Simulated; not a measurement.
## Computed generalised stacking-fault energy along a line: NbN (rock salt)

Generalised stacking fault of NbN (rock salt) on the {110} plane. The cell below holds the perfect crystal with the plane normal along z; tilting its third vector by the shift puts one fault into each cell, between planes 1.56 Å apart, at fixed cell height.

```yaml
crystal:
  lattice:
    - [3.12630, 0.00000, 0.00000]
    - [0.00000, 4.42125, 0.00000]
    - [1.56315, 2.21063, 4.68945]
  atoms:
    - { symbol: N, position: [0.00000, 0.00000, 0.83333] }
    - { symbol: N, position: [0.33333, 0.33333, 0.16667] }
    - { symbol: N, position: [0.66667, 0.66667, 0.50000] }
    - { symbol: Nb, position: [0.00000, 0.50000, 0.83333] }
    - { symbol: Nb, position: [0.33333, 0.83333, 0.16667] }
    - { symbol: Nb, position: [0.66667, 0.16667, 0.50000] }
```

In-plane vectors a = (3.126, 0.000) Å, b = (0.000, 4.421) Å, area 13.82 Å². The shift is s times the vector a (length 3.126 Å), so s = 1 restores the start. Atoms relax along the normal only. γ = [E(shift) − E(0)] / area.

Level of theory: PBE (plane waves to 420 eV, PAW, scalar-relativistic). k mesh 13×13×13 (Γ-centred), Fermi-Dirac smearing 0.05 eV. Energies are extrapolated to zero smearing. Compression counts positive. Some relaxations began with atoms very close together and may have settled on another branch. With partly filled bands, the k mesh leaves noise in γ, roughly 0.02 J/m² as judged from a few cases. Faults lie only 4.7 Å apart, and holding the cell height raises γ above its relaxed value. NbN is run without spin polarisation. NbN was relaxed with its symmetry unable to fall. This is a high-temperature form of NbN. γ is measured from zero shift.

| shift (Å) | γ (meV/Å²) | σ normal to the fault (GPa) |
|---|---|---|
| 0.000 | 0 | 0.1 |
| 0.261 | 24 | 7.3 |
| 0.521 | 67 | 23.3 |
| 0.782 | 102 | 39.2 |
| 1.042 | 125 | 52.1 |
| 1.303 | 135 | 59.2 |
| 1.563 | 137 | 61.2 |
| 1.824 | 135 | 59.2 |
| 2.084 | 125 | 52.1 |
| 2.345 | 102 | 39.2 |
| 2.605 | 67 | 23.3 |
| 2.866 | 24 | 7.3 |

Derived quantities:

The highest computed γ on the line is 2.19 J/m². The steepest slope dγ/d(shift) before the first maximum (spline) comes out as 27 GPa. Position of the highest point: s = 0.500. Local minima between the ends: no computed point is one.

The 12 points together took about 50 core-minutes (a rough figure).

(The slope of γ gives the shear force per area between the displaced halves; near zero shift its curvature is an elastic stiffness.)
